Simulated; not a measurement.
Space group Fd-3m, origin choice 1 (No. 227); a = b = c = 7.6494 Å, α = β = γ = 90.00°

```tsv
atom	site	symmetry	x	y	z
Na	8a	-43m	0.0000	0.0000	0.0000
```

**Question.** What layers does a cut along (111) meet, and what is the surface unit cell?

**Answer.** Surface mesh 5.409 Å × 5.409 Å, angle 120.0°, area 25.34 Å². The stacking repeats (up to a lateral shift) every 4.416 Å. Layers (atoms within 0.1 Å grouped), per mesh:

```tsv
layer	height (Å)	atoms	gap to next (Å)
1	0.00	Na	1.10
2	1.10	Na	3.31
```

Cell and atoms are relaxed ones (r2SCAN, not spin-polarised, no dispersion term). The cell is a decorated prototype, which may or may not be a known phase. Analysis: spglib and pymatgen, 0.01 Å.
